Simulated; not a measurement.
B4C in space group Cm (No. 8; Pearson symbol mS30) at seven volumes, r²SCAN in a plane-wave PAW code, shape and atoms relaxed at each. One row is withheld.

```csv
V (Å³/atom),P (GPa),gap on the k-mesh (eV)
6.565,27.18,3.14
6.781,16.88,3.17
6.998,7.88,3.20
7.214,0.00,3.22
7.431,?,?
7.647,-12.91,3.23
7.864,-18.17,3.24
```

### Question
Fit the shown pressures and predict the withheld one.

### Answer
P = (3/2)B₀(x^(7/2) − x^(5/2))[1 + (3/4)(B′ − 4)(x − 1)] with x = (V₀/V)^(2/3). Least squares on the six rows gives V₀ = 7.214 Å³/atom, B₀ = 245 GPa, B′ = 3.47. At V = 7.431, x = 0.9804 and P = -6.90 GPa. The run itself gave -6.88 GPa.

### Question
Do the same for the gap.

### Answer
A parabola in y = ln(V/V₀) gives E_g = 3.22 + (0.5)y + (-3)y² eV; at y = 0.0296 that is 3.23 eV. The run gave 3.23 eV.

The first step of the workflow began from a Materials Project structure, measured or hypothetical; the Crystallography Open Database copy checked does not list it. Its standing as an ambient phase is unchecked. Symmetry was held in the r²SCAN relaxation; of distortions, only those at the zone centre were tested.

Potentials: the earlier of the program's two PAW sets. The files were generated under PBE; for other functionals the program regenerates the frozen cores, and for LDA and PBEsol the local potential too.
